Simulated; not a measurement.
Mo2N (anti-anatase) was relaxed and computed twice (plane waves, PAW), once with LDA and once with PBEsol.

```tsv
	run 1	run 2
cell	a = b = 4.1910 Å, c = 7.9072 Å, α = β = γ = 90.00°	a = b = 4.214 Å, c = 7.951 Å, α = β = γ = 90.00°
ΔH_f (eV/atom)	-0.53	-0.40
B₀ by P(V) fit (GPa)	327	313
highest Γ mode, no LO–TO term (cm⁻¹)	654	641
```

Problem. Which run used which functional?

Solution. Run 1 is LDA, run 2 is PBEsol.

Standing as an ambient phase not checked: Mo2N, anti-anatase. All cells were relaxed under the symmetry of their starts (and spin orders); stability against distortions was not tested throughout. Rows with no word on spin ran without spin polarisation. Spin–orbit coupling is left out wherever it is not named.

Potentials: the earlier of the program's two PAW sets. The files were generated under PBE; for other functionals the program regenerates the frozen cores, and for LDA and PBEsol the local potential too.

The program is a plane-wave DFT code.

Formation energies count from the lowest solids of the elements computed at the same level, not from gases.
